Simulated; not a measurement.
Unnamed-code input:

Unnamed-code input:
```yaml
crystal:
  lattice:
    - [4.0888488549, 0.0, 0.0]
    - [0.0, 5.2201327758, 0.0]
    - [-2.0259256134, 0.0, 4.9034633277]
  atoms:
    - { symbol: Ni, position: [0.7500829509, 0.8333455885, 0.7499992194] }
    - { symbol: Ni, position: [0.2499170491, 0.3333455885, 0.2500007806] }
    - { symbol: S, position: [0.2676148816, 0.9504076534, 0.4175046762] }
    - { symbol: S, position: [0.7323851184, 0.4504076534, 0.5824953238] }
    - { symbol: S, position: [0.7676252709, 0.2162867581, 0.9174650255] }
    - { symbol: S, position: [0.2323747291, 0.7162867581, 0.0825349745] }
kpoints:
  mp_grid: { grid: [7, 6, 6] }
hamiltonian:
  xc: r2scan
  pseudopotentials: { kind: paw }
scf:
  occupations: { method: gaussian, width: 0.01 }
relax:
  f_tol: 0.01
  max_steps: 60
  cell: { stress_tol: 0.015 }
output: { eigenvalues: true }
```

Output (shortened):

```
Relaxation: its limit of steps is 60 (relax.max_steps)
Pseudopotentials: kind: paw
Pseudopotential: Ni, paw, valence charge 18
Pseudopotential: S, paw, valence charge 6
Functional definition: r2SCAN
Crystal: 6 atoms, lattice volume = 104.661 Å³
Basis set: ecut = 500 eV, 2669 PW (Γ), exchange–correlation on 120×160×160 points (64 copies of the dense FFT grid, shifted against one another)
Bands: 36, of which v1, the nominal top of the filled ones, is band 30 counted from 1 (29 counted from 0)
Symmetry: 2 space group operations
Space group: P21 (ITA 4), of the structure as read, at distance tolerance 4.7e-5 Å
k-points: 88 of 252 (time reversal used)
PAW frozen core: Ni, regenerated for the run's functional
PAW frozen core: S, regenerated for the run's functional
Initial wavefunctions: pseudopotential atomic-orbital guess
Eigensolver: davidson
Functional: x = r2scan, c = r2scan; τ floored in thin density (d = 2e-4 eV/Å³)
all-band conjugate gradients solve this SCF's bands
SCF 1 converged in 9 iterations: F = -15315.876850 eV  dr2 = 1.00e-7
relax step   1: F+E_penalty+E_count = -15315.87684994 eV  Δ(F+E_penalty+E_count) = +0.000e0 eV  max|allowed force component| = 4.990e-3 eV/Å  Δτ_max = 0.0000 Å  P = -0.010 GPa  Ω = 104.661 Å³  (9 SCF iters, dr2 threshold 1.00e-7 eV, accepted)
density extrapolation: transplant  |δρ|_rms = 8.072e-2 e/Å³  SAD shift = 1.316e-3 e/Å³
Crystal: 6 atoms, lattice volume = 104.613 Å³
Initial density: handed on by an earlier stage of this run
Initial wavefunctions: those handed on with the density
SCF 2 converged in 6 iterations: F = -15315.876881 eV  dr2 = 2.36e-9
relax step   2: F+E_penalty+E_count = -15315.87688063 eV  Δ(F+E_penalty+E_count) = -3.069e-5 eV  max|allowed force component| = 4.303e-3 eV/Å  Δτ_max = 0.0007 Å  P = +0.006 GPa  Ω = 104.613 Å³  energy of the carried Pulay correction = +2.173e-5 eV  (6 SCF …
density extrapolation: transplant  |δρ|_rms = 8.074e-2 e/Å³  SAD shift = 8.822e-4 e/Å³
Crystal: 6 atoms, lattice volume = 104.594 Å³
SCF 3 converged in 7 iterations: F = -15315.876893 eV  dr2 = 2.54e-10
relax step   3: F+E_penalty+E_count = -15315.87689274 eV  Δ(F+E_penalty+E_count) = -1.211e-5 eV  max|allowed force component| = 9.483e-4 eV/Å  Δτ_max = 0.0005 Å  P = +0.005 GPa  Ω = 104.594 Å³  energy of the carried Pulay correction = +2.988e-5 eV  (7 SCF …
Crystal: 6 atoms, lattice volume = 104.594 Å³
Initial wavefunctions: pseudopotential atomic-orbital guess (no wavefunctions were taken with the density)
SCF 4 converged in 6 iterations: F = -15315.876860 eV  dr2 = 7.29e-13
relax step   4: F+E_penalty+E_count = -15315.87686006 eV  Δ(F+E_penalty+E_count) = +3.268e-5 eV  max|allowed force component| = 9.463e-4 eV/Å  Δτ_max = 0.0000 Å  P = +0.005 GPa  Ω = 104.594 Å³  stress off target by 7.98e-3 GPa  SCF on the basis re-selected at …
SCF converged after 6 iterations
Free energy (F): -15315.876860 eV
Harris-Foulkes:  -15315.876860 eV  (|F-HF|=0.00e0)
Internal energy: -15315.876860 eV  (E = F + TS)
E sigma→0 (E₀):  -15315.876860 eV
Fermi energy:    8.812817 eV
--- Per-component energies (eV) ---
  E_band       = -947.421046
  E_kinetic    = 994.826215
  E_local      = -10905.421903  (includes V_loc(G=0)·N_el)
  E_nonlocal   = 1399.362435
  E_hartree    = 4645.048695
  E_xc         = -523.332176
  E_vxc        = -610.775126  (∫ρ·V_xc dr)
  E_paw        = -5731.345798  (= ΣΔE_a)
  E_vpaw       = -1150.664238  (= ΣTr[D̂ρ^β])
  E_aug_tail   = 0.000466  (compensation charges beyond the density's cutoff)
  E_vtau       = 35.153679  (kinetic-family band-sum trace: ∫τ·v_τ [+ j·A + Jᵃ·Aᵃ] dr)
  E_ewald      = -5193.975590
  E_core_change = -1.039204  (= ΣΔE_core)
  E_smearing   =  0.000000  (= −TS)
  E_closure    =  0.000000  (closes the sum)
  Σ components = -15315.876860   (vs F -15315.876860, Δ=0.00e0)
--- Forces (eV/Å), atoms counted from 1 ---
  atom   1  Ni    -0.00035111    -0.00013446    -0.00003349
  atom   2  Ni     0.00035111    -0.00013446     0.00003349
  atom   3  S      0.00004911    -0.00081023    -0.00032784
  atom   4  S     -0.00004911    -0.00081023     0.00032784
  atom   5  S     -0.00021268     0.00094708    -0.00090561
  atom   6  S      0.00021268     0.00094708     0.00090561
  max |Σ_I F_I| component: 4.80e-6 eV/Å
--- Stress (GPa, compression-positive) ---
        0.000240       0.000000       0.000073
        0.000000       0.007978       0.000000
        0.000073       0.000000       0.007217
  P = ⅓ Tr σ = 0.0051 GPa (0.051 kbar)
  The stress holds the Pulay correction. Without it, at fixed plane waves, as pw.x and ABINIT print it: P = -0.0687 GPa
  The stress includes an estimate of the error left by incomplete SCF convergence (largest component  0.0000 GPa …
--- Band table (eV; the first three rows and the last of 88) ---
  k-point 0: bands = ["-98.4666", "-98.4665", "-57.8173", "-57.8164", "-57.7695", "-57.7685", "-56.6113", "-56.6112", "-8.8930", "-7.1775", "-4.2033", "-3.9000", "1.1834", "2.2732", "2.3328", "2.9005", "2.9115", "3.6938", "4.9524", "4.9875", "5.1789", …
  k-point 1: bands = ["-98.4666", "-98.4665", "-57.8173", "-57.8165", "-57.7694", "-57.7686", "-56.6113", "-56.6112", "-8.7846", "-7.2796", "-4.2100", "-4.0306", "1.2986", "1.6839", "2.2625", "3.2656", "3.3210", "3.9022", "4.5308", "4.6540", "5.4836", …
  k-point 2: bands = ["-98.4666", "-98.4665", "-57.8171", "-57.8166", "-57.7692", "-57.7688", "-56.6113", "-56.6112", "-8.4783", "-7.5892", "-4.2362", "-4.2158", "1.0394", "1.0931", "3.1244", "3.5444", "3.5691", "4.0102", "4.3556", "4.6566", "5.5237", …
  k-point 87: bands = ["-98.4665", "-98.4665", "-57.8169", "-57.8169", "-57.7690", "-57.7690", "-56.6113", "-56.6113", "-7.8450", "-7.8450", "-4.3328", "-4.3328", "1.1076", "1.1076", "2.5799", "2.5799", "3.5399", "3.5399", "4.5380", "4.5380", "5.8969", …
  band table: 36 of 36 bands, residual norms ≤ 1.0e-3 eV
--- Relaxed structure (3 steps of the walk, 3 accepted, 1 SCFs on fresh bases) ---
  F+E_penalty+E_count = -15315.87686006 eV   max|allowed force component| = 9.463e-4 eV/Å   (the final SCF, on the basis selected at the relaxed cell)
to start a new deck from the relaxed geometry:
  cell:  # Å, volume = 104.5941 Å³
    - [4.086900693900423, 0.0, -5.4558803943042416e-5]
    - [0.0, 5.2198348527971, 0.0]
    - [-2.0250257752537886, 0.0, 4.9029662000767456]
  atoms:
    - { symbol: Ni, position: [0.7500150557303802, 0.8333508376616465, 0.7499942426050454] }
    - { symbol: Ni, position: [0.24998494426961965, 0.3333508376616466, 0.2500057573949544] }
    - { symbol: S, position: [0.2673561213455776, 0.9503270893673045, 0.4174377799742043] }
    - { symbol: S, position: [0.7326438786544223, 0.4503270893673045, 0.5825622200257957] }
    - { symbol: S, position: [0.7673600668982747, 0.21636207297104895, 0.9174472543637537] }
    - { symbol: S, position: [0.23263993310172498, 0.7163620729710488, 0.08255274563624605] }
```

Cost: roughly 4 core-minutes on shared cores.

The space group is P2_1/c only at a looser distance tolerance than the run's; the run found P2_1 and held that symmetry. The first step of the workflow began from a Materials Project structure, measured or hypothetical; the Crystallography Open Database copy checked does not list it. COD files the formula under space group No. 205, so this cell is another polymorph or a model. Whether it is the stable phase at ambient conditions was not checked. Symmetry was held in the r²SCAN relaxation; its stability against distortions is not shown here. The run is not spin-polarised. A crystal of weakly bound layers computed without a dispersion correction: the cell and the soft elastic constants depend strongly on that.

Potentials: the later of the program's two PAW sets.

The unnamed code is a plane-wave DFT program.
